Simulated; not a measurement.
# Property card for P₂Pd

P2Pd:
```
CELL_PARAMETERS angstrom
      3.44646     2.93253     0.00000
     -3.44646     2.93253     0.00000
     -3.09283     0.00000     5.00796
ATOMIC_POSITIONS crystal
  P  0.31033 0.93784 0.33400
  P  0.68967 0.06216 0.66600
  P  0.93784 0.31033 0.16600
  P  0.06216 0.68967 0.83400
  Pd 0.00000 0.50000 0.50000
  Pd 0.50000 0.00000 0.00000
```

Space group C2/c (No. 15); conventional cell a = 6.8929 Å, b = 5.8651 Å, c = 5.8860 Å, α = γ = 90.00°, β = 121.70°.

Method: r²SCAN in a plane-wave PAW code. Geometry: relaxed at this level of theory. Other levels are named where they apply.

Cell and energy:

```yaml
volume_per_atom: 16.87 Å³
density: 5.52 g/cm³
Formation energy from the elements (no fitted shifts): -0.50 eV/atom
```

Electronic structure:

```yaml
band_gap: 0.55 eV (indirect)
valence_band_maximum: off the standard path, at k = (0.180, 0.193, 0.010) in fractions of the reciprocal vectors
conduction_band_minimum: off the standard path, at k = (0.264, -0.264, 0.336) in fractions of the reciprocal vectors
smallest_direct_gap_on_the_standard_path: 0.97 eV
electron_effective_mass: 0.085, 0.26, 1.1 mₑ (principal values)
Electron effective mass with spin–orbit coupling: 0.084, 0.26, 1.1 mₑ (principal values)
Hole effective mass with spin–orbit coupling: 0.48, 0.54, 26 mₑ (principal values)
Gap with spin–orbit coupling: 0.55 eV
```

Mechanics:

```yaml
Bulk modulus (Birch–Murnaghan fit): 1070 kbar
Pressure derivative B′: 4.0
```

Charges:

```yaml
bader_charges: P 0.00, Pd 0.00 e
```

The workflow started from a Materials Project entry (that database holds measured and hypothetical structures alike); the Crystallography Open Database copy checked does not list it. Whether it is the stable phase at ambient conditions was not checked. Symmetry was held in the r²SCAN relaxation; whether a distortion lowers the energy is not shown. No spin polarisation was allowed. The references are the lowest solids computed at this level, not always the standard phases. Scalar-relativistic: spin–orbit coupling is off unless named, which matters more the heavier the elements.

Potentials: the later of the program's two PAW sets.
